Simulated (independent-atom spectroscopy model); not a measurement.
X-ray reflectivity of CuO / Cr / W / SiO₂

Calculated: specular X-ray reflectivity by Parratt recursion with Névot-Croce roughness and Henke factors; no beam divergence or background; θ is the grazing angle of incidence, not 2θ. Photon energy 17479.3 eV; layers from the top.

```
layer  density (g/cm³)  thickness (nm)  roughness of its top (nm)
  CuO             5.65            6.99                       0.96
   Cr             7.01            32.4                       0.36
    W            18.76            21.1                       0.52
 SiO₂              2.2       substrate                       0.35
```

```
θ (°)  log₁₀ R
 0.06    -0.01
 0.07    -0.02
 0.08    -0.02
 0.09    -0.02
  0.1    -0.03
 0.11    -0.03
 0.12    -0.04
 0.13    -0.04
 0.14    -0.05
 0.15    -0.07
 0.16    -0.10
 0.17    -0.23
 0.18    -0.71
 0.19    -0.55
  0.2    -0.48
 0.21    -0.40
 0.22    -0.53
 0.23    -0.39
 0.24    -0.45
 0.25    -0.67
 0.26    -0.64
 0.27    -0.87
 0.28    -1.26
 0.29    -1.37
  0.3    -1.11
 0.31    -1.35
 0.32    -2.09
 0.33    -2.32
 0.34    -1.86
 0.35    -1.42
 0.36    -1.56
 0.37    -2.30
 0.38    -2.87
 0.39    -3.38
  0.4    -2.26
 0.41    -1.94
 0.42    -2.05
 0.43    -2.13
 0.44    -2.19
 0.45    -2.66
```

The reflectivity stays below one half from 0.18° on. Away from its ends the grid shows 6 minima deeper than 0.02 in log₁₀ R, and log₁₀ R is -2.7 at 0.45°. Above the critical angle this step would barely resolve the fastest fringes.
